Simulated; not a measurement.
The cell whose phonons are given is a generated cell of Sn: the first start was made by placing the elements on the sites of a structure type, and the end was not matched to a known phase here, so it may be hypothetical. Known forms of Sn include space group No. 141, 227.

Phonons of a relaxed structure of Sn by density-functional perturbation theory (low response-accuracy setting, no LO–TO term) at Γ and zone-boundary points with q components 0 or ½ of the primitive reciprocal vectors. Level of theory: r2SCAN (plane waves to 500 eV, PAW, scalar-relativistic). Γ-centred k-mesh 18×18×16, Fermi–Dirac smearing 0.05 eV. The values are rounded to 5 cm⁻¹; in metals and narrow-gap cells they move by 10 % and more with mesh and smearing.

```
Sn
1.0
    3.23338     0.00000     0.00000
   -1.61669     2.80019     0.00000
    0.00000     0.00000     3.04969
Sn
1
Direct
  0.00000   0.00000   0.00000
```

Space group P6/mmm (No. 191), AFLOW prototype A_hP1_191_a (A_f, as in Sn).

```
q            wavenumbers (cm⁻¹; i marks imaginary)
-----------  -------------------------------------
Γ                                           0 (×3)
M (½, 0, 0)                            30, 35, 110
A (0, 0, ½)                           35 (×2), 130
L (½, 0, ½)                           15i, 85, 125
```

It is dynamically unstable: imaginary modes at L (½, 0, ½) (15i cm⁻¹).

Following the mode at L (½, 0, ½): The pattern moves Sn by 1.00 (largest amplitude of each element, relative to the largest of all) and lowers the symmetry to Imma (No. 74) in a cell of 2 atoms. On relaxation it does not go back: it reaches I4₁/amd (No. 141), AFLOW prototype A_tI4_141_a (A5, as in Sn), 0.01 eV/atom below the parent; volume -0.1 %.

Sn is taken in the tetragonal space group I4₁/amd, origin choice 1 (No. 141), Pearson symbol tI4. Lattice parameters: a = b = 5.8786 Å, c = 3.1932 Å, α = β = γ = 90.00°. Sn on 4a is coordinated by 6 Sn at 3.046–3.193 Å. (Neighbours: up to the widest gap in distance over summed covalent radii, below 1.35, at either atom.)
(The calculation used a cell of 2 atoms; values per cell refer to that cell.)

No spin polarisation in the result.
